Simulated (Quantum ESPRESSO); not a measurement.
# CsTlCl₃: field gradients at the nuclei

```yaml
crystal:
  lattice:
    - [0.00000, 5.58580, 5.58580]
    - [5.58580, 0.00000, 5.58580]
    - [5.58580, 5.58580, 0.00000]
  atoms:
    - { symbol: Cs, position: [0.75000, 0.75000, 0.75000] }
    - { symbol: Cs, position: [0.25000, 0.25000, 0.25000] }
    - { symbol: Tl, position: [0.50000, 0.50000, 0.50000] }
    - { symbol: Tl, position: [0.00000, 0.00000, 0.00000] }
    - { symbol: Cl, position: [0.76670, 0.23330, 0.23330] }
    - { symbol: Cl, position: [0.23330, 0.76670, 0.76670] }
    - { symbol: Cl, position: [0.23330, 0.76670, 0.23330] }
    - { symbol: Cl, position: [0.76670, 0.23330, 0.76670] }
    - { symbol: Cl, position: [0.23330, 0.23330, 0.76670] }
    - { symbol: Cl, position: [0.76670, 0.76670, 0.23330] }
```
The geometry is a computed Materials Project entry, not a measured one. It is CsTlCl3 in Fm-3m; whether this form has been observed was not checked. Stability against distortions was not tested. Forces on the atoms reach 0.13 eV/Å at this level.

Principal values are ordered |Vxx| ≤ |Vyy| ≤ |Vzz|, η = (Vxx − Vyy)/Vzz, and C_Q = eQVzz/h is given by its size. Cores are frozen. Against all-electron runs on small test molecules, this scheme's |Vzz| missed by −3 to −9 % on Cl.

Quadrupole moments taken as inputs (sizes, barn, from the tables of PySCF and pymatgen): ¹³³Cs 0.00343, ³⁵Cl 0.0817.

Question: What do the calculations give at each independent site (field gradients by the PAW reconstruction of the field gradient on a scalar-relativistic PBE ground state (a modified build of Quantum ESPRESSO, JTH datasets), 25 Ha, k-mesh 4×4×4 through Γ)?

Answer: 
```csv
site,site symmetry,Vzz (10²¹ V/m²),η_Q,∣C_Q∣ (MHz)
"Cs (atoms 1, 2)",-43m,0,–,0 (¹³³Cs)
Tl1 (atom 3),m-3m,0,–,–
Tl2 (atom 4),m-3m,0,–,–
"Cl (atoms 5, 6, 7, 8, 9, 10)",4mm,14.45,0.00,28.5 (³⁵Cl)
```
